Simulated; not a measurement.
Cu3Pt (Cu3Au type), relaxed and computed with several functionals (plane waves, PAW).

```
functional  a (Å)  ΔH_f (eV/atom)
----------  -----  --------------
LDA         3.630           -0.13
PBEsol      3.667           -0.13
r²SCAN        [?]             [?]
```

### Question
Complete the blanks.

### Answer

- r²SCAN, a (Å): 3.685
- r²SCAN, ΔH_f (eV/atom): -0.16

Standing as an ambient phase not checked: Cu3Pt, Cu3Au type. All cells were relaxed under the symmetry of their starts (and spin orders); stability against distortions was not tested throughout. Rows with no word on spin ran without spin polarisation. Scalar-relativistic: spin–orbit coupling is off unless named, which matters more the heavier the elements.

Potentials: the later of the program's two PAW sets.

The program is a plane-wave DFT code.

Formation energies count from the lowest solids of the elements computed at the same level, not from gases.
